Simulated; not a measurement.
Structure map: energy, volume and gap of polymorphs

A short materials screen. Relaxing one composition in several structure types shows which are competitive, which pressure would favour, and how volume and gap change with structure.

The reference row is CdO, rock salt. The reference is the lowest phase computed, which need not be the stable form in nature.

### Data

Levels of theory: energy: PBE, total energy at 0 K with the change to a 700 eV cutoff added (comparable within one formula alone); volume per atom: PBE, relaxed cell; gap: PBE; bulk modulus: PBE, equation-of-state fit.

Model: ΔE = E − E_ref; ΔV = V − V_ref; temperature scale ΔE/k_B = 11.605 K/meV × ΔE.

| crystal | E (eV/atom) | V (Å³/atom) | gap (eV) | B₀ (GPa) | ΔE (meV/atom) | ΔV (Å³/atom) | ΔE/k_B (K) |
|---|---|---|---|---|---|---|---|
| CdO, rock salt, reference | −4410.725 | 13.55 | 0.00 | 126 | 0.0 | 0.00 | 0 |
| CdO, CsCl type | −4410.324 | 12.61 | 0.00 | 128 | 401.0 | −0.94 | 4700 |
| CdO, PtS type, P4₂/mmc | −4410.541 | 16.65 | 0.00 | 83.6 | 184.0 | 3.10 | 2100 |
| CdO, WC type, P-6m2 | −4410.575 | 13.67 | 0.00 | 116 | 150 | 0.12 | 1700 |
| CdO, NiAs type | −4410.633 | 13.77 | 0.00 | 119 | 92.0 | 0.22 | 1100 |

Started from generated or typed cells, with no claim that the phase is known: CdO, CsCl type; CdO, PtS type, P4₂/mmc; CdO, WC type, P-6m2; CdO, NiAs type. Runs started from generated or typed cells of the structure named: CdO, rock salt. No gap (0.00) means none at this level, which can close a small real gap. Spin–orbit coupling is left out unless named; it moves the gap of CdO, rock salt by under 0.05 eV.

### Worked example

Worked for CdO, NiAs type:

- ΔE = 1000 × (−4410.633 − (−4410.725)) = 92.0 meV/atom
- ΔV = 13.77 − 13.55 = 0.22 Å³/atom
- ΔE/k_B: 11.605 × 92.0 = 1100 K

### Result

By ΔE (lowest first): CdO, rock salt (0.0 ± 5.0), CdO, NiAs type (92.0 ± 5.0), CdO, WC type, P-6m2 (150 ± 5.0), CdO, PtS type, P4₂/mmc (184.0 ± 5.0), CdO, CsCl type (401.0 ± 5.0). The ± follows from allowances picked for this note (energy 0.004 eV/atom, 3 meV/atom on the figure itself), carried to first order and added in quadrature, each row's own inputs moving alone; ≈ joins neighbours closer than their two ± added in quadrature.

The trade-off between low ΔE and low volume per atom leaves these rows undominated: CdO, rock salt (0.0, 13.55); CdO, CsCl type (401.0, 12.61). The reference is on the front.

Denser than the reference, so favoured by pressure; with fixed volumes the enthalpies cross at P ≈ 0.1602 ΔE/|ΔV|: CdO, CsCl type 0.1602 × 401.0/0.94 = 68 GPa. Each is against the reference alone, so another phase may come first, and differences in compressibility move them.

### Caveats

Vibrational free energy is left out, and phases that were not computed could lie lower. Rows are a sample of the computed phases of this formula. Limits of the draw: a spread of over 30 meV/atom, none over 0.9 eV/atom above the reference, within 8 meV/atom of the lowest or within 3 meV/atom of a neighbour. As a rule kept out of such tables: 4f compounds, open-shell compounds run without a Hubbard term, cells found unstable in the tests at hand, cells close to a higher symmetry, and runs set to a pressure or over 12 % in volume from the crystal's fullest run.
